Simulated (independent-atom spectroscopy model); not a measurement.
**X-ray reflectivity of SnO₂ / GaAs**

Model calculation of the specular X-ray reflectivity by Parratt recursion with Névot-Croce roughness and Henke factors; no beam divergence or background; θ is the grazing angle of incidence, not 2θ. Photon energy 6930.3 eV; layers from the top.

```tsv
layer	density (g/cm³)	thickness (nm)	roughness of its top (nm)
SnO₂	6.54	2.34	0.47
GaAs	5.32	substrate	0.5
```

(θ (°), log₁₀ R): (0.100, -0.02), (0.150, -0.03), (0.200, -0.05), (0.250, -0.06), (0.300, -0.09), (0.350, -0.18), (0.400, -0.82), (0.450, -1.18), (0.500, -1.43), (0.550, -1.62), (0.600, -1.79), (0.650, -1.94), (0.700, -2.07), (0.750, -2.19), (0.800, -2.30), (0.850, -2.41), (0.900, -2.51), (0.950, -2.61), (1.000, -2.70), (1.050, -2.80), (1.100, -2.89), (1.150, -2.98), (1.200, -3.07), (1.250, -3.17), (1.300, -3.26), (1.350, -3.35), (1.400, -3.44), (1.450, -3.54), (1.500, -3.63), (1.550, -3.73), (1.600, -3.83), (1.650, -3.92), (1.700, -4.02), (1.750, -4.12), (1.800, -4.22), (1.850, -4.32), (1.900, -4.43), (1.950, -4.52), (2.000, -4.62), (2.050, -4.72)

The reflectivity stays below one half from 0.4° on. Away from its ends the grid shows no minima deeper than 0.02 in log₁₀ R, and log₁₀ R is -4.7 at 2.05°.
